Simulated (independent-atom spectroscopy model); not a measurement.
Calculated: angle-resolved photoelectron peak ratio of a uniform film on a substrate, with effective attenuation lengths from TPP-2M inelastic mean free paths (nominal band gaps) corrected for elastic scattering by the single-scattering albedo, Dirac-Hartree-Slater cross sections, magic-angle geometry in the dipole approximation. Angles are from the surface normal. Film B₄C (2.3 g/cm³) on Al₂O₃ (3.95 g/cm³), photon energy 1486.7 eV, peaks B 1s (film) and O 1s (substrate).

Attenuation lengths: 2.96 nm for the film peak in the film, 2.29 nm for the substrate peak in the film and 2.06 nm in the substrate.

Task: The model is R = R∞·[1 − exp(−d/(L_f cos θ))]/exp(−d/(L_s cos θ)), with L_f and L_s the lengths of the film and substrate peaks in the film, and R∞ = 0.3408 the ratio of the two bulk signals. How thick is the film?

| emission angle (°) | film/substrate ratio |
| --- | --- |
| 0 | 0.665 |
| 10 | 0.683 |
| 20 | 0.745 |
| 30 | 0.869 |
| 40 | 1.11 |
| 45 | 1.31 |
| 50 | 1.62 |
| 55 | 2.13 |

Result: d = 2.7 nm. At normal emission 1 − exp(−d/L_f) = 0.599 and exp(−d/L_s) = 0.307, which gives R ≈ 0.665.
